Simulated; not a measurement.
Data:

FeGe:
```cif
data_Fe3Ge3
_chemical_formula_sum 'Fe3 Ge3'
_space_group_name_H-M_alt 'P 1'
_space_group_IT_number 1
_cell_length_a 4.98808
_cell_length_b 4.98808
_cell_length_c 4.11731
_cell_angle_alpha 90.000
_cell_angle_beta 90.000
_cell_angle_gamma 120.000
loop_
_space_group_symop_operation_xyz
  'x, y, z'
loop_
_atom_site_label
_atom_site_type_symbol
_atom_site_fract_x
_atom_site_fract_y
_atom_site_fract_z
_atom_site_occupancy
Fe1 Fe 0.50000 0.00000 0.00000 1
Fe2 Fe 0.50000 0.50000 0.00000 1
Fe3 Fe 0.00000 0.50000 0.00000 1
Ge1 Ge 0.00000 0.00000 0.00000 1
Ge2 Ge 0.33333 0.66667 0.50000 1
Ge3 Ge 0.66667 0.33333 0.50000 1
```
The run is spin-polarised, in the one order tried: ferromagnetic.

This is the r²SCAN-relaxed structure.

Problem. All from r²SCAN (plane waves, PAW), unless another level is named. Predict the Bader charges.

Solution. Fe +0.17, Ge -0.19 to -0.16 e.

Space group P6/mmm. The workflow started from a Materials Project entry (that database holds measured and hypothetical structures alike); the Crystallography Open Database copy checked does not list it. COD files the formula under space group No. 198, so this cell is another polymorph or a model. Whether it is the stable phase at ambient conditions was not checked. The cell was relaxed with r²SCAN under the symmetry of its start; its stability against distortions is not shown here. Magnetic state: ferromagnetic, the only order run, not a proven ground state. Other orbital occupations within this spin state were not tried. For itinerant 3d metals, meta-GGAs of the SCAN family and hybrids are commonly reported to give too large moments.

Potentials: the later of the program's two PAW sets.
